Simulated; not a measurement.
FeAs₂:
```cif
data_As4Fe2
_chemical_formula_sum 'Fe2 As4'
_space_group_name_H-M_alt 'Pnnm'
_space_group_IT_number 58
_space_group_name_Hall '-P 2 2n'
_cell_length_a 5.30333
_cell_length_b 5.98875
_cell_length_c 2.88668
_cell_angle_alpha 90.000
_cell_angle_beta 90.000
_cell_angle_gamma 90.000
loop_
_space_group_symop_operation_xyz
  'x, y, z'
  '-x, -y, -z'
  '-x, -y, z'
  'x, y, -z'
  'x+1/2, -y+1/2, -z+1/2'
  '-x+1/2, y+1/2, z+1/2'
  '-x+1/2, y+1/2, -z+1/2'
  'x+1/2, -y+1/2, z+1/2'
loop_
_atom_site_label
_atom_site_type_symbol
_atom_site_symmetry_multiplicity
_atom_site_Wyckoff_symbol
_atom_site_fract_x
_atom_site_fract_y
_atom_site_fract_z
_atom_site_occupancy
Fe1 Fe 2 a 0.00000 0.00000 0.00000 1
As1 As 4 g 0.17902 0.36104 0.00000 1
```

Relaxed at zero pressure with DFT-PBE with PAW potentials.

Q: The volume is raised by 6 % and shape and atoms relax at that volume. What pressure results, and how do the axes share the change?

A: -7.1 GPa; a 1.5 %, b 1.8 %, c 2.6 %; the energy rises by 21 meV/atom.

Q: The gap sampled on the k-mesh is 0.28 eV before. And after?

A: 0.24 eV.

Q: Give the new structure.

A: 
Space group Pnnm (No. 58); a = 5.382 Å, b = 6.097 Å, c = 2.962 Å, α = 90.00°, β = 90.00°, γ = 90.00°

```csv
atom,site,symmetry,x,y,z
Fe,2a,..2/m,0.0000,0.0000,0.0000
As,4g,..m,0.1803,0.3617,0.0000
```

The phase is kept; no other phase was compared at this pressure.

The workflow started from an entry of the Crystallography Open Database (COD). Whether it is the stable phase at ambient conditions was not checked. The cell was relaxed with PBE under the symmetry of its start; whether a distortion lowers the energy is not shown. The workflow began spin-polarised and lost its moments. Scalar-relativistic: spin–orbit coupling is off unless named, which matters more the heavier the elements.

Potentials: the later of the program's two PAW sets.
